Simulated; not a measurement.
As:
```xyz
4
Lattice="6.3100 0.0000 0.0000 0.0000 6.3100 0.0000 0.0000 0.0000 30.0000" Properties=species:S:1:pos:R:3 pbc="T T F"
As     4.3834     3.1550    15.8650
As     1.9267     3.1550    15.8650
As     3.1550     4.3834    14.1350
As     3.1550     1.9267    14.1350
```
The layer is periodic in x and y and isolated along z.

Relaxed with PBE.

Tabulate the total density of states from plane-wave PAW PBE.

States/eV per cell of 4 atoms, means over 0.25 eV bins, energy of the bin centre from the valence-band maximum.

```csv
E (eV),total
-7.85,14.06
-7.60,0.00
-7.35,0.00
-7.10,0.00
-6.85,0.00
-6.60,0.00
-6.35,0.00
-6.10,0.00
-5.85,0.00
-5.60,0.00
-5.35,0.00
-5.10,0.00
-4.85,0.00
-4.60,0.00
-4.35,0.00
-4.10,0.00
-3.85,0.00
-3.60,0.00
-3.35,0.00
-3.10,0.00
-2.85,0.27
-2.60,3.09
-2.35,3.06
-2.10,1.56
-1.85,0.02
-1.60,1.86
-1.35,7.49
-1.10,13.01
-0.85,1.64
-0.60,0.00
-0.35,8.29
-0.10,7.71
0.15,0.00
0.40,0.00
0.65,0.00
0.90,0.00
1.15,0.00
1.40,0.00
1.65,0.00
1.90,0.00
2.15,0.00
2.40,0.00
2.65,0.00
2.90,0.00
3.15,2.16
3.40,3.64
3.65,9.00
3.90,14.66
4.15,8.81
4.40,2.68
4.65,1.34
4.90,1.43
5.15,1.67
5.40,2.01
```

Space group P-4m2. The layer is a hypothetical square array of separate As4 tetrahedra, not a bonded arsenic sheet; whether it exists free-standing was not checked. Symmetry was held in the PBE relaxation; whether a distortion lowers the energy is not shown. Scalar-relativistic: spin–orbit coupling is off unless named, which matters more the heavier the elements.

Potentials: the later of the program's two PAW sets.
